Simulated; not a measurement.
Al2ZnTe4 in space group I-4 (No. 82; Al on 2d, Al on 2b, Zn on 2a, Te on 8g) is relaxed with the unnamed program at the r²SCAN level (PAW). What lattice parameters of the conventional cell result?

a = 6.043 Å, c = 11.904 Å.

Give the free coordinates with the occupied sites.

In one choice of origin and axes:

```tsv
atom	site	symmetry	x	y	z
Al	2d	-4..	0.5000	0.0000	0.2500
Al	2b	-4..	0.0000	0.0000	0.5000
Zn	2a	-4..	0.0000	0.0000	0.0000
Te	8g	1	0.2412	0.2629	0.1318
```

Is it a metal or does it have a gap at this level?

A gap of 2.15 eV, indirect.

The first step of the workflow began from a Materials Project structure, measured or hypothetical; the Crystallography Open Database files this formula in space group No. 82, but the cells were not matched. Whether it is the stable phase at ambient conditions was not checked. The r²SCAN relaxation kept the symmetry of its start; whether a distortion lowers the energy is not shown. Scalar-relativistic: spin–orbit coupling is off unless named, which matters more the heavier the elements.

Potentials: the later of the program's two PAW sets.
